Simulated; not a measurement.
Gd: collinear spin orders tried at one geometry (relaxed with r²SCAN), each a single point on a coarse k-mesh and not all checked for lower states; spin gives the starting moment in μB.

A:
```yaml
crystal:
  lattice:
    - [3.63931, 0.00000, 0.00000]
    - [-1.81965, 3.15173, 0.00000]
    - [0.00000, 0.00000, 11.82304]
  atoms:
    - { symbol: Gd, position: [0.33333, 0.66667, 0.12500], spin: 7.9 }
    - { symbol: Gd, position: [0.66667, 0.33333, 0.87500], spin: 7.9 }
    - { symbol: Gd, position: [0.33333, 0.66667, 0.62500], spin: -7.9 }
    - { symbol: Gd, position: [0.66667, 0.33333, 0.37500], spin: -7.9 }
```

B:
```yaml
crystal:
  lattice:
    - [6.69921, 1.81965, 0.00000]
    - [-6.69921, 1.81965, 0.00000]
    - [-2.96555, 0.00000, 5.56230]
  atoms:
    - { symbol: Gd, position: [0.62500, 0.37500, 0.29167], spin: 7.9 }
    - { symbol: Gd, position: [0.37500, 0.62500, 0.70833], spin: 7.9 }
    - { symbol: Gd, position: [0.12500, 0.87500, 0.79167], spin: -7.9 }
    - { symbol: Gd, position: [0.87500, 0.12500, 0.20833], spin: -7.9 }
```

C:
```yaml
crystal:
  lattice:
    - [3.63931, 0.00000, 0.00000]
    - [-1.81965, 3.15173, 0.00000]
    - [0.00000, 0.00000, 5.91152]
  atoms:
    - { symbol: Gd, position: [0.33333, 0.66667, 0.75000], spin: 7.9 }
    - { symbol: Gd, position: [0.66667, 0.33333, 0.25000], spin: 7.9 }
```

D:
```yaml
crystal:
  lattice:
    - [3.63931, 0.00000, 0.00000]
    - [-1.81965, 3.15173, 0.00000]
    - [0.00000, 0.00000, 5.91152]
  atoms:
    - { symbol: Gd, position: [0.33333, 0.66667, 0.50000], spin: 7.9 }
    - { symbol: Gd, position: [0.66667, 0.33333, 0.00000], spin: -7.9 }
```

Problem. Rank these by energy (lowest first), as r²SCAN in a plane-wave PAW code gives it.

Solution. C (0 meV/atom), A (10 meV/atom), D (62 meV/atom), B (89 meV/atom)

Largest site moments (Löwdin): A 7.93, B 7.77, C 7.92, D 7.88 μB.

Caveat: open 4f shells can settle in a state that is not the lowest.

Space group P6_3/mmc (hcp (Mg type)). The cell was relaxed with r²SCAN under the symmetry of its start. The runs shown start from the moments given; the last run of the workflow is ferromagnetic, chosen from 4 collinear starts compared on coarse meshes (ties went to the first, and starts can fall back to one state), not a proven ground state. Textbook magnetic order: ferromagnetic. Caveat: open 4f shells can settle in a state that is not the lowest. No Hubbard U is applied. Scalar-relativistic: spin–orbit coupling is off unless named, which matters more the heavier the elements.

Potentials: the earlier of the program's two PAW sets. The files were generated under PBE; for other functionals the program regenerates the frozen cores, and for LDA and PBEsol the local potential too.
